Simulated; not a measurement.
Given:

AlN:
```yaml
crystal:
  lattice:
    - [0.00000, 2.02263, 2.02263]
    - [2.02263, 0.00000, 2.02263]
    - [2.02263, 2.02263, 0.00000]
  atoms:
    - { symbol: Al, position: [0.50000, 0.50000, 0.50000] }
    - { symbol: N, position: [0.00000, 0.00000, 0.00000] }
```

This is the PBEsol-relaxed structure.

Question: All from PBEsol in a plane-wave PAW code, unless another level is named. Estimate the electronic dielectric constant ε∞ (DFPT).

Answer: 5.17.

Question: Predict the Born charges (a third of the trace).

Answer: Al +2.97, N -2.97 e.

Space group Fm-3m (rock salt). This is a known high-pressure phase of the composition, computed here at zero pressure and temperature. The PBEsol relaxation kept the symmetry of its start; whether a distortion lowers the energy is not shown.

Potentials: the later of the program's two PAW sets.
